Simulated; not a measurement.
Consider the following.

TiB$_{2}$:
```yaml
crystal:
  lattice:
    - [3.01688, 0.00000, 0.00000]
    - [-1.50844, 2.61270, 0.00000]
    - [0.00000, 0.00000, 3.18574]
  atoms:
    - { symbol: Ti, position: [0.00000, 0.00000, 0.00000] }
    - { symbol: B, position: [0.33333, 0.66667, 0.50000] }
    - { symbol: B, position: [0.66667, 0.33333, 0.50000] }
```

This is the PBEsol-relaxed structure. Cartesian axes are those of the cell as given.

**Question.** All from the unnamed program at the PBEsol level (PAW), unless another level is named. Estimate the Hill bulk and shear moduli.

**Answer.** 266 and 271 GPa.

**Question.** Predict the elastic constants (relaxed ions, GPa).

**Answer.** C11 = 679, C12 = 69.9, C13 = 110, C33 = 476, C44 = 276.

**Question.** Give the highest zone-centre frequency.

**Answer.** 907 cm^-1.

Space group P6/mmm. Symmetry was held in the PBEsol relaxation. The run is not spin-polarised. As this level gives no gap, shear constants depend on the k-mesh and smearing (Fermi–Dirac, 0.1 eV here). As this level gives no gap, phonon frequencies hold no LO–TO term and depend on the k-mesh and smearing (Fermi–Dirac, 0.1 eV here).

Potentials: the earlier of the program's two PAW sets. The files were generated under PBE; for other functionals the program regenerates the frozen cores, and for LDA and PBEsol the local potential too.
